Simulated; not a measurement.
Here is the system:

AgI:
```
AgI
1.0
    4.56036     0.00000     0.00000
   -2.28018     3.94938     0.00000
    0.00000     0.00000     7.45149
Ag I
2 2
Direct
  0.33333   0.66667   0.00240
  0.66667   0.33333   0.50240
  0.33333   0.66667   0.37750
  0.66667   0.33333   0.87750
```

This is the PBEsol-relaxed structure. Tensor components refer to the Cartesian frame of this cell.

All from PBEsol (plane waves, PAW), unless another level is named. Give the formation energy from the elements (no fitted shifts).

-0.19 eV/atom.

Predict the hole effective mass with spin–orbit coupling.

0.23, 0.23, 1.3 mₑ (principal values).

What about the hole effective mass, band 2 of 2 at the edge?

0.17 along x, 1.4 along z (mₑ).

Next, the valence-band maximum?

at Γ.

Space group P6_3mc (wurtzite). The cell was relaxed with PBEsol under the symmetry of its start. The run is not spin-polarised. The references are the lowest solids computed at this level, not always the standard phases. Spin–orbit coupling is left out wherever it is not named.

Potentials: the earlier of the program's two PAW sets. The files were generated under PBE; for other functionals the program regenerates the frozen cores, and for LDA and PBEsol the local potential too.

Edges and masses are those of Kohn–Sham bands, whose gap is no quasiparticle gap.
